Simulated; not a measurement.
**How the vibrations of YS change with volume**

Level of theory: DFT PBEsol, scalar-relativistic, plane waves, PAW. Cutoff 420 eV, 14×14×14 k-points (Γ-centred), Fermi-Dirac smearing of 0.15 eV. No spin polarisation. Phonons by linear response, acoustic sum rule imposed.

Equilibrium structure at this level:
```cif
data_structure
_symmetry_space_group_name_H-M 'Fm-3m'
_symmetry_Int_Tables_number 225
_cell_length_a 5.4620
_cell_length_b 5.4620
_cell_length_c 5.4620
_cell_angle_alpha 90.000
_cell_angle_beta 90.000
_cell_angle_gamma 90.000
_cell_volume 162.95
loop_
_atom_site_label
_atom_site_type_symbol
_atom_site_symmetry_multiplicity
_atom_site_Wyckoff_symbol
_atom_site_fract_x
_atom_site_fract_y
_atom_site_fract_z
_atom_site_occupancy
Y1 Y 4 b 0.50000 0.00000 0.00000 1
S1 S 4 a 0.00000 0.00000 0.00000 1
```

In a metal, frequencies depend on the k mesh and the smearing, soft modes most. Spin polarisation was left out, and a magnetic state may lie lower.


Problem. Give the optical frequencies at Γ (cm⁻¹) at the three volumes and the mode Grüneisen parameters.

Solution.
```csv
0.98 V,V,1.02 V,γ,degeneracy
307,296,285,1.92,3
```

Problem. What pressures hold the two strained cells, and what bulk modulus follows?

Solution. 2.17 GPa at 0.98 V and -1.95 GPa at 1.02 V, so B = −dP/d ln V ≈ 103 GPa.

Wall times, where recorded: PBEsol single point (2 runs, 2 atoms), 3.1 to 4.2 s each; PBEsol cell relaxation (2 atoms), 13 s; PBEsol phonon run (3 runs), 35 to 38 s each. They ran on one thread of Arm Neoverse V2. This isn't a like-for-like benchmark. The hosts were shared with other jobs. The program was a development build.
